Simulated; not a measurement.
A starting guess for Y:

```yaml
crystal:
  lattice:
    - [3.65000, 0.00000, 0.00000]
    - [-1.82500, 3.16099, 0.00000]
    - [0.00000, 0.00000, 5.73415]
  atoms:
    - { symbol: Y, position: [0.33333, 0.66667, 0.75000] }
    - { symbol: Y, position: [0.66667, 0.33333, 0.25000] }
```

Question: What pressure does r²SCAN (plane waves, PAW) find here?

Answer: 0.4 GPa.

Question: Cell and atoms are relaxed under the start's symmetry. What changes?

Answer: The volume grows by 0.9 % and the energy changes by -2 meV/atom; space group P6_3/mmc. Structure at the end of this first relaxation, on a coarse k-mesh:
```yaml
crystal:
  lattice:
    - [3.68405, 0.00000, 0.00000]
    - [-1.84202, 3.19048, 0.00000]
    - [0.00000, 0.00000, 5.68089]
  atoms:
    - { symbol: Y, position: [0.33333, 0.66667, 0.75000] }
    - { symbol: Y, position: [0.66667, 0.33333, 0.25000] }
```

The cell was relaxed with r²SCAN under the symmetry of its start. No spin polarisation was allowed.

Potentials: the later of the program's two PAW sets.
